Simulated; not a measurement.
PbS (rock salt), frozen-phonon scan

Starting cell, PbS (rock salt):

```yaml
crystal:
  lattice:
    - [0.00000, 6.00918, 6.00918]
    - [3.00459, 3.00459, 6.00918]
    - [3.00459, 3.00459, 0.00000]
  atoms:
    - { symbol: Pb, position: [0.00000, 0.00000, 0.00000] }
    - { symbol: Pb, position: [0.50000, 0.00000, 0.00000] }
    - { symbol: S, position: [0.00000, 0.50000, 0.50000] }
    - { symbol: S, position: [0.50000, 0.50000, 0.50000] }
```

A phonon eigenvector at X = (0.5, 0.5, 0.0) is frozen into this cell: atom i moves by Q times the vector below, so Q is the largest atomic displacement, in Å. The cell is held. It is one choice among 2 degenerate patterns. (q is in reciprocal vectors of the primitive cell; the cell shown is doubled to hold the pattern.)

```
atom      x       y      z
----  -----  ------  -----
Pb1   0.000  -1.000  0.000
Pb2   0.000   1.000  0.000
S3    0.000  -0.088  0.000
S4    0.000   0.088  0.000
```

Computed with PBE (plane waves to 420 eV, PAW, scalar-relativistic). k mesh 10×10×10 (Γ-centred), Fermi-Dirac smearing 0.05 eV. The energy includes the smearing's −TS. Compression counts positive. PbS was relaxed with its symmetry unable to fall. Spin-orbit coupling is left out, though Pb is heavy. The relaxation of PbS began in P3_121 and ended in this group. ΔE is measured from the undisplaced structure.

| Q (Å) | ΔE (meV/cell) | P (GPa) | −dE/dQ from forces (eV/Å) |
|---|---|---|---|
| -0.100 | 10.8 | 0.20 | 0.232 |
| -0.083 | 7.3 | 0.14 | 0.185 |
| -0.067 | 4.6 | 0.09 | 0.142 |
| -0.050 | 2.5 | 0.05 | 0.103 |
| -0.033 | 1.1 | 0.02 | 0.067 |
| -0.017 | 0.3 | 0.00 | 0.033 |
| 0.000 | 0.0 | -0.01 | 0.000 |
| 0.017 | 0.3 | 0.00 | -0.033 |
| 0.033 | 1.1 | 0.02 | -0.067 |
| 0.050 | 2.5 | 0.05 | -0.103 |
| 0.067 | 4.6 | 0.09 | -0.142 |
| 0.083 | 7.3 | 0.14 | -0.185 |
| 0.100 | 10.8 | 0.20 | -0.232 |

Key numbers:

| Quantity | Value |
|---|---|
| Energy at Q = 0.100 Å | 10.8 meV/cell |
| Space group of the distorted cell | Cmcm (No. 63), lowered from Fm-3m |
| Symmetry of the curve | even: the same for both signs |
| Shape of the curve | a single well with its minimum at or next to zero displacement |
| Harmonic wavenumber from the curvature (finite differences) | 36 cm⁻¹ |
| Wavenumber by perturbation theory (DFPT, on another k mesh) | 36 cm⁻¹ |

(A displaced cell: forces are minus the slopes of the energy, force constants its curvatures, and phonons follow from these.)
